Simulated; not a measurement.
The relaxed structure here is a generated cell of SnSe: the first start was made by placing the elements on the sites of a structure type, and the end was not matched to a known phase here, so it may be hypothetical. Known forms of SnSe include space group No. 62.

A relaxed structure of SnSe. All values below come from PBE (plane waves to 420 eV, PAW, scalar-relativistic).

```cif
data_Se4Sn4
_chemical_formula_sum 'Sn4 Se4'
_space_group_name_H-M_alt 'P 1'
_space_group_IT_number 1
_cell_length_a 5.79525
_cell_length_b 5.79525
_cell_length_c 7.83732
_cell_angle_alpha 90.000
_cell_angle_beta 90.000
_cell_angle_gamma 90.000
loop_
_space_group_symop_operation_xyz
  'x, y, z'
loop_
_atom_site_label
_atom_site_type_symbol
_atom_site_fract_x
_atom_site_fract_y
_atom_site_fract_z
_atom_site_occupancy
Sn1 Sn 0.31467 0.31467 0.50000 1
Sn2 Sn 0.68533 0.68533 0.50000 1
Sn3 Sn 0.81467 0.18533 0.00000 1
Sn4 Sn 0.18533 0.81467 0.00000 1
Se1 Se 0.50000 0.00000 0.75000 1
Se2 Se 0.00000 0.50000 0.75000 1
Se3 Se 0.50000 0.00000 0.25000 1
Se4 Se 0.00000 0.50000 0.25000 1
```

Determine the symmetry and give the standard cell with its independent sites.

Space group P4₂/mnm (No. 136); a = 5.795 Å, b = 5.795 Å, c = 7.837 Å, α = 90.00°, β = 90.00°, γ = 90.00°

```tsv
atom	site	symmetry	x	y	z
Sn	4g	m.2m	0.3147	0.3147	0.5000
Se	4d	-4..	0.0000	0.5000	0.2500
```

Give the shortest distances between elements (the closest pairs, up to four, under 3.6 Å).

Se–Sn 2.88 Å; Sn–Sn 3.04 Å.

| Quantity | Value |
|---|---|
| Volume per atom | 32.90 Å³ |
| Density | 4.99 g/cm³ |
| Band gap | no gap (metallic) |
| Density of states at the Fermi level | about 0.41 states/eV/atom (0.05 eV Fermi–Dirac broadening, 8×8×6 k-mesh) |

No spin polarisation in the result.

The run could not lose the symmetry of its start, so the end can be a saddle point.

It was reached from a disturbed copy of a P4₂/mmc (No. 131) cell, against which it lies -0.14 eV/atom.
